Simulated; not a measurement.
## (Ga,Zn) mixing in the structure of AlGaN$_{2}$

Computed with DFT LDA, scalar-relativistic, plane waves, PAW. (420 eV cutoff, 8×8×8 k-mesh, Gaussian smearing of 0.10 eV, no spin polarisation)

Reference structure (relaxed):

```
CELL_PARAMETERS angstrom
-3.11529 -3.11529 -4.38433
3.11529 -3.11529 4.38433
-3.11529 3.11529 4.38433
ATOMIC_POSITIONS crystal
Al 0.00000 0.00000 0.50000
Al 0.00000 0.50000 0.00000
Al 0.50000 0.00000 0.00000
Al 0.50000 0.50000 0.50000
Ga 0.50000 0.00000 0.50000
Ga 0.50000 0.50000 0.00000
Ga 0.00000 0.00000 0.00000
Ga 0.00000 0.50000 0.50000
N 0.25000 0.37003 0.62003
N 0.25000 0.87003 0.12003
N 0.75000 0.37003 0.12003
N 0.75000 0.87003 0.62003
N 0.75000 0.87997 0.12997
N 0.75000 0.37997 0.62997
N 0.25000 0.87997 0.62997
N 0.25000 0.37997 0.12997
```

Zn takes some of the 4 Ga sites (atoms counted from 1 in the order above); cell and atoms are relaxed within the symmetry of each ordered start. The mixing energy is per mixed site over the two end members in this structure and cell, which needn't be the stable phases, so a gain doesn't show that the mixture is stable. These are small ordered cells, not random alloys. Gaps are Kohn–Sham gaps, read on the k-mesh where the zone wasn't searched.

A cell with an odd number of electrons and no spin polarisation is a metal by construction and may be lower with spin.

End members: AlGaN2 at 10.64 Å³/atom and AlZnN2 at 10.74 Å³/atom.

Task: Do Ga and Zn mix with a gain or a cost in energy here?

Result: With a cost in all cells computed: 45.7 meV/site at x = 0.250 (sites 8), 40.5 meV/site at x = 0.500 (sites 5 8), 89.9 meV/site at x = 0.500 (sites 5 6), 45.4 meV/site at x = 0.750 (sites 6 7 8).

Task: How well does Vegard's rule hold for the volume?

Result: The excess over the straight line is +0.15 % at x = 0.250, +0.13 % at x = 0.500, +0.32 % at x = 0.500, +0.09 % at x = 0.750.

Cost: 6 runs of about 20 core-minutes in all, on Oxide Virtual Turin-like Processor (Zen 5) (shared hosts).